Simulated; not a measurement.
The relaxed structure here is a generated cell of TaAs: the first start was made by a random draw of sites in a space group, and the end was not matched to a known phase here, so it may be hypothetical. Known forms of TaAs include space group No. 109.

The end point of a relaxation of TaAs. Space group Pm-3m (No. 221), CsCl type. The numbers are results of r2SCAN (plane waves to 500 eV, PAW, scalar-relativistic), not measurements.

```cif
data_AsTa
_chemical_formula_sum 'As1 Ta1'
_space_group_name_H-M_alt 'Pm-3m'
_space_group_IT_number 221
_space_group_name_Hall '-P 4 2 3'
_cell_length_a 3.19870
_cell_length_b 3.19870
_cell_length_c 3.19870
_cell_angle_alpha 90.000
_cell_angle_beta 90.000
_cell_angle_gamma 90.000
loop_
_atom_site_label
_atom_site_type_symbol
_atom_site_symmetry_multiplicity
_atom_site_Wyckoff_symbol
_atom_site_fract_x
_atom_site_fract_y
_atom_site_fract_z
_atom_site_occupancy
As1 As 1 b 0.50000 0.50000 0.50000 1
Ta1 Ta 1 a 0.00000 0.00000 0.00000 1
```

| Item | Value |
|---|---|
| Volume per atom | 16.36 Å³ |
| Band gap | no gap (metallic) |
| Density of states at the Fermi level | about 0.43 states/eV/atom (0.05 eV Fermi–Dirac broadening, 15×15×15 k-mesh) |
| Shortest distances | As–Ta 2.77 Å; As–As 3.20 Å; Ta–Ta 3.20 Å |
| k-mesh | 15×15×15 |

Band energies at high-symmetry points (eV from the Fermi level; labels of this space group; no spin-orbit coupling), from −5 eV up to 2.0 eV:

| point | energies |
|---|---|
| Γ | -3.29 -3.29 -0.10 -0.10 -0.10 |
| X | -2.47 -2.47 -2.26 |
| M | -3.42 0.20 0.20 1.97 |
| R | – |

The run was made without spin polarisation, so it does not test for magnetism.

The run could not lose the symmetry of its start: the end is stationary, and may be a saddle point rather than a minimum.
